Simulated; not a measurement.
A starting guess for ScPd3C:

```xyz
5
Lattice="4.0648 0.0000 0.0000 0.0000 4.0648 0.0000 0.0000 0.0000 4.0648" Properties=species:S:1:pos:R:3 pbc="T T T"
Sc     0.0000     0.0000     0.0000
Pd     0.0000     2.0324     2.0324
Pd     2.0324     0.0000     2.0324
Pd     2.0324     2.0324     0.0000
C      2.0324     2.0324     2.0324
```

Task: What pressure does plane-wave PAW PBE find here?

Result: 21.0 GPa.

Task: Cell and atoms are relaxed under the start's symmetry. What changes?

Result: The volume grows by 10.4 % and the energy falls from -23305.833 to -23306.25 eV per five-atom cell; space group Pm-3m. Structure at the end of this first relaxation, on a coarse k-mesh:
```xyz
5
Lattice="4.2016 0.0000 0.0000 0.0000 4.2016 0.0000 0.0000 0.0000 4.2016" Properties=species:S:1:pos:R:3 pbc="T T T"
Sc     0.0000     0.0000     0.0000
Pd     0.0000     2.1008     2.1008
Pd     2.1008     0.0000     2.1008
Pd     2.1008     2.1008     0.0000
C      2.1008     2.1008     2.1008
```

The start of the workflow was typed in or built on a structure type; neither database checked (COD, Materials Project) lists it. Whether it is the stable phase at ambient conditions was not checked. The PBE relaxation kept the symmetry of its start; whether a distortion lowers the energy is not shown. No spin polarisation was allowed.

Potentials: the later of the program's two PAW sets.
